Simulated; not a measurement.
ZnO:
```
ZnO
1.0
    0.00000     2.16491     2.16491
    2.16491     0.00000     2.16491
    2.16491     2.16491     0.00000
O Zn
1 1
Direct
  0.00000   0.00000   0.00000
  0.50000   0.50000   0.50000
```

Relaxed with PBE. Special points in fractions of this cell's reciprocal vectors: Γ (0.000, 0.000, 0.000); X (0.500, 0.000, 0.500); U (0.625, 0.250, 0.625); K (0.375, 0.375, 0.750); L (0.500, 0.500, 0.500); W (0.500, 0.250, 0.750).

List the band energies nearest the valence-band maximum at these points for PBE in a plane-wave PAW code.

In eV from the valence-band maximum; about four levels below and three above (degenerate sets whole), none deeper than 8.9 eV; … stands for higher levels left out; points with the same levels are listed once.

| k | below | above |
|---|---|---|
| Γ | -4.64 -4.64 -1.24 -1.24 -1.24 | … |
| X | -4.34 -4.34 -4.07 -2.61 -2.61 | … |
| U | -4.40 -3.61 -3.05 -1.38 | … |
| L | -4.44 -4.44 -3.61 0.00 0.00 | … |
| W | -4.16 -3.31 -3.31 -2.07 | … |

Space group Fm-3m (rock salt). This is a known high-pressure phase of the composition, computed here at zero pressure and temperature. The PBE relaxation kept the symmetry of its start; its stability against distortions is not shown here. The volume moved by 21 % from the start of the relaxation.

Potentials: the later of the program's two PAW sets.
